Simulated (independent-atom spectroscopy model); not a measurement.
**X-ray reflectivity of CoSi₂ / Si**

Simulated: specular X-ray reflectivity by Parratt recursion with Névot-Croce roughness and Henke factors; no beam divergence or background; θ is the grazing angle of incidence, not 2θ. Photon energy 6930.3 eV; layers from the top.

| layer | density (g/cm³) | thickness (nm) | roughness of its top (nm) |
| --- | --- | --- | --- |
| CoSi₂ | 4.94 | 4.19 | 0.87 |
| Si | 2.33 | substrate | 0.12 |

(θ (°), log₁₀ R): (0.100, -0.01), (0.150, -0.01), (0.200, -0.02), (0.250, -0.06), (0.300, -0.53), (0.350, -0.79), (0.400, -1.00), (0.450, -1.18), (0.500, -1.35), (0.550, -1.51), (0.600, -1.67), (0.650, -1.83), (0.700, -2.00), (0.750, -2.17), (0.800, -2.34), (0.850, -2.53), (0.900, -2.73), (0.950, -2.94), (1.000, -3.18), (1.050, -3.45), (1.100, -3.76), (1.150, -4.15), (1.200, -4.69), (1.250, -5.49), (1.300, -5.36), (1.350, -4.85), (1.400, -4.57), (1.450, -4.42), (1.500, -4.33), (1.550, -4.28), (1.600, -4.26), (1.650, -4.27), (1.700, -4.29), (1.750, -4.33), (1.800, -4.38), (1.850, -4.44), (1.900, -4.51), (1.950, -4.59), (2.000, -4.68), (2.050, -4.76), (2.100, -4.85), (2.150, -4.93), (2.200, -5.01), (2.250, -5.08), (2.300, -5.14), (2.350, -5.19), (2.400, -5.24), (2.450, -5.27), (2.500, -5.30), (2.550, -5.32)

The reflectivity stays below one half from 0.3° on. Away from its ends the grid shows 1 minimum deeper than 0.02 in log₁₀ R, and log₁₀ R is -5.3 at 2.55°.
